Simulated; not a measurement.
The relaxed structure here is a generated cell of Pb: the first start was made by placing the elements on the sites of a structure type, and the end was not matched to a known phase here, so it may be hypothetical. Known forms of Pb include space group No. 225.

One stationary structure of Pb. Calculation: r2SCAN (plane waves to 500 eV, PAW, scalar-relativistic).

```xyz
1
Lattice="-1.7850 1.7850 2.4445 1.7850 -1.7850 2.4445 1.7850 1.7850 -2.4445" Properties=species:S:1:pos:R:3 pbc="T T T"
Pb     0.0000     0.0000     2.4445
```

Determine the symmetry and give the standard cell with its independent sites.

Space group I4/mmm (No. 139); a = b = 3.570 Å, c = 4.889 Å, α = β = γ = 90.00°

```csv
atom,site,symmetry,x,y,z
Pb,2b,4/mmm,0.0000,0.0000,0.5000
```

Give the shortest distances between elements (the closest pairs, up to four, under 3.6 Å).

Pb–Pb 3.51 Å.

Volume per atom: 31.15 Å³
Band gap: no gap (metallic)
Density of states at the Fermi level: about 0.67 states/eV/atom (0.05 eV Fermi–Dirac broadening, 18×18×18 k-mesh)

No spin polarisation in the result.

The relaxation began from a disturbed two-atom cell with only inversion symmetry (P-1), so the tetragonal symmetry was reached by the run and not imposed at the start. The result is close to the face-centred cubic lattice of ordinary Pb, slightly compressed along c.

It was reached from a disturbed copy of a R-3m (No. 166) cell, against which it lies -0.12 eV/atom.
